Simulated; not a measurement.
PaGa3 in the BiF3-type structure

The computed numbers are results of PBEsol, scalar-relativistic (collinear spin) in a plane-wave PAW code at 420 eV, Γ-centred 8×8×8 mesh, 0.05 eV Gaussian smearing. The datasets are the program's generated set soft_2.

```
Pa Ga
1.0
     0.00000    3.35837    3.35837
     3.35837    0.00000    3.35837
     3.35837    3.35837    0.00000
Pa Ga
1 3
Direct
  0.00000 0.00000 0.00000
  0.50000 0.50000 0.50000
  0.25000 0.25000 0.25000
  0.75000 0.75000 0.75000
```

The structure was built from a prototype; whether the compound forms in it isn't claimed.

Magnetic state: ferromagnetic, site spin moments Pa 0.24 μB.

The cell above was scaled in volume, its shape and atoms being fixed by the lattice's symmetry. Energies are counted from the cell above.

Cell and atoms are those of this level's equilibrium.

```csv
V (Å³/atom),ΔE (meV/atom),P (GPa),largest moment (μB)
18.18,8.6,3.8,0.21
18.56,2.0,1.8,0.23
18.94,0.0,0.0,0.24
19.32,2.1,-1.7,0.23
19.70,?,?,?
```

Problem. Fill in the withheld row.

Solution. ΔE (meV/atom): 7.8, P (GPa): -3.2, largest moment (μB): 0.24.

Problem. What do the points give for the equilibrium volume, the bulk modulus and its pressure derivative (third-order Birch–Murnaghan)?

Solution. V0 = 18.93 Å³/atom, B0 = 87 GPa, B0′ = 4.3.

B0·V0 = 86.5 GPa × 18.93 Å³ = 10.22 eV/atom sets the scale: near the minimum ΔE ≈ ½ B0 V0 x², with x = V/V0 − 1, and a pressure of 0.9 GPa squeezes the volume by about 1 %. At the ends of the curve: x = −4.0 % predicts 8.0 meV/atom and the run gives 8.6; x = +4.0 % predicts 8.4 meV/atom and the run gives 7.8. Compression costs more and expansion less than the parabola says, since the crystal stiffens as it shrinks; B0′ measures that.

These numbers lack spin–orbit coupling. Site moments are of spin, integrated over atomic spheres. The run is a metal.

Time and hardware: 5 of the runs behind this (inputs of 4 atoms) took 16 to 28 s of wall time each (median 17 s), on 4 threads (processor not recorded). The program was a development build.
